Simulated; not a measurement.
SiC:
Space group F-43m (No. 216); a = b = c = 4.357 Å, α = β = γ = 90.00°

```json
[
 {"atom": "Si", "site": "4c", "symmetry": "-43m", "x": "0.2500", "y": "0.2500", "z": "0.2500"},
 {"atom": "C", "site": "4a", "symmetry": "-43m", "x": "0.0000", "y": "0.0000", "z": "0.0000"}
]
```
(The calculation used a cell of 2 atoms; values per cell refer to that cell.)

Relaxed with PBEsol.

**Question.** Decompose the optical modes at the zone centre into irreducible representations, and say which are infrared and Raman allowed.

**Answer.** Point group -43m: Γ_opt = T2. Infrared: T2. Raman: T2.

**Question.** Assign frequencies (DFPT, plane-wave PAW PBEsol; without the LO–TO term).

**Answer.** T2 787 cm⁻¹.

Symmetry was held in the PBEsol relaxation; phonons on a q-mesh show no instability.

Potentials: the earlier of the program's two PAW sets. The files were generated under PBE; for other functionals the program regenerates the frozen cores, and for LDA and PBEsol the local potential too.
